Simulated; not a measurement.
Polymorphs of TaCl₂F

All numbers below come from an electronic-structure code, DFT PBE, scalar-relativistic, plane waves, PAW. Settings: cutoff 420 eV, Γ-centred meshes spaced at most about 0.3 Å⁻¹, and about 0.25 Å⁻¹ or finer for metals (2π included), Gaussian smearing. No spin polarisation.

The zero of energy is the elements' standard structures at the same level (Cl₂, F₂ as molecules); no fitted shifts are applied.

Temperature and zero-point effects are left out. Only the structures computed here compete, so a lower one can exist. For metals, differences of a few meV/atom aren't resolved. No dispersion correction is applied, so the spacing and binding between layers, chains or molecules are poorly described (C2/m at 24.4 Å³/atom, Immm), and this can change margins and order among such cells. These runs have no spin–orbit coupling, which can matter for Ta. Kohn–Sham gaps at this level usually fall short of measured ones.

Invented guesses were relaxed alike, and ends that match in structure were merged. ΔE counts from the first row. Coordination counts Cl or F atoms around Ta (for each partner element, those within 1.25 times its shortest distance or 1.15 times the sum of covalent radii, where it is the nearest in units of that sum or under 1.3). The ends were matched against large subsets of the Crystallography Open Database and the Materials Project, so a missing match doesn't prove that a structure is unreported.

```tsv
#	reached from	type and space group	atoms	Å³/atom	coordination	ΔE (meV/atom)	gap on mesh (eV)	in databases
1	a cell proposed by chemical analogy	C2/m (No. 12)	8	24.4	Ta 6	0	0.00	no match
2	a cell proposed by chemical analogy	Immm (No. 71)	4	23.9	Ta 6	92	0.00	no match
3	a cell proposed by chemical analogy	C2/m (No. 12)	8	24.4	Ta 6	94	0.69	no match
```

The lowest: Space group C2/m (No. 12), monoclinic, a = 15.058 Å, b = 4.122 Å, c = 6.505 Å, β = 104.5°. Ta has 2 F at 2.07 Å, 4 Cl at 2.42–2.53 Å and 1 Ta at 2.70 Å; Cl on its first site has 2 Ta at 2.42 Å; around Cl on its second site lie 2 Ta at 2.53 Å; F has 2 Ta at 2.07 Å. Its energy over the elements is −1.73 eV/atom. A negative formation energy is needed for stability but isn't enough: competing phases decide. An observed structure of this formula, if there is one, may be missing.

```cif
data_structure
_symmetry_space_group_name_H-M 'C2/m'
_symmetry_Int_Tables_number 12
_cell_length_a 15.0582
_cell_length_b 4.1220
_cell_length_c 6.5050
_cell_angle_alpha 90.000
_cell_angle_beta 104.473
_cell_angle_gamma 90.000
_cell_volume 390.95
loop_
_atom_site_label
_atom_site_type_symbol
_atom_site_symmetry_multiplicity
_atom_site_Wyckoff_symbol
_atom_site_fract_x
_atom_site_fract_y
_atom_site_fract_z
_atom_site_occupancy
Ta1 Ta 4 i 0.00001 0.00000 0.20756 1
Cl1 Cl 4 i 0.13780 0.00000 0.07971 1
Cl2 Cl 4 i 0.11458 0.00000 0.56632 1
F1 F 4 i 0.00000 0.50000 0.22811 1
```

The second: Space group Immm (No. 71), orthorhombic, a = 3.108 Å, b = 4.112 Å, c = 14.936 Å. Ta is surrounded by 2 F at 2.06 Å, 4 Cl at 2.47 Å and 2 Ta at 3.11 Å; Cl has 2 Ta at 2.47 Å; around F lie 2 Ta at 2.06 Å. Counting Cl or F atoms around Ta, the first and the second both have Ta 6. The first is the arrangement of the second in a distorted form. Cells relaxed within their symmetry can be saddle points.

```cif
data_structure
_symmetry_space_group_name_H-M 'Immm'
_symmetry_Int_Tables_number 71
_cell_length_a 3.1077
_cell_length_b 4.1121
_cell_length_c 14.9359
_cell_angle_alpha 90.000
_cell_angle_beta 90.000
_cell_angle_gamma 90.000
_cell_volume 190.87
loop_
_atom_site_label
_atom_site_type_symbol
_atom_site_symmetry_multiplicity
_atom_site_Wyckoff_symbol
_atom_site_fract_x
_atom_site_fract_y
_atom_site_fract_z
_atom_site_occupancy
Ta1 Ta 2 a 0.00000 0.00000 0.00000 1
Cl1 Cl 4 j 0.00000 0.50000 0.62846 1
F1 F 2 d 0.00000 0.50000 0.00000 1
```

Some candidate types were left out of the draw beforehand, so a known form may be missing.
